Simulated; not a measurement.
### Question
Each is relaxed and computed with an electronic-structure code at the r²SCAN level (PAW). Which is the only metal?
A. Ga2AsRh5, Pbam (Pearson symbol oP16)
B. GaAs, zinc blende
C. AlGaAs2, R3m (Al on 3a, Ga on 3a, As on 3a, As on 3a)
D. BAs, zinc blende

### Answer
A, Ga2AsRh5, Pbam (Pearson symbol oP16). Ga2AsRh5: metal; AlGaAs2: gap 1.34 eV (direct); GaAs: gap 0.96 eV (direct); BAs: gap 1.37 eV (indirect). Standing as an ambient phase not checked: Ga2AsRh5, Pbam (Pearson symbol oP16); AlGaAs2, R3m (Al on 3a, Ga on 3a, As on 3a, As on 3a). Perhaps ordered models of mixed-site phases: AlGaAs2, R3m (Al on 3a, Ga on 3a, As on 3a, As on 3a). All cells were relaxed under the symmetry of their starts (and spin orders); stability against distortions was not tested throughout. Rows with no word on spin ran without spin polarisation. Spin–orbit coupling is left out wherever it is not named.

Potentials: the later of the program's two PAW sets.
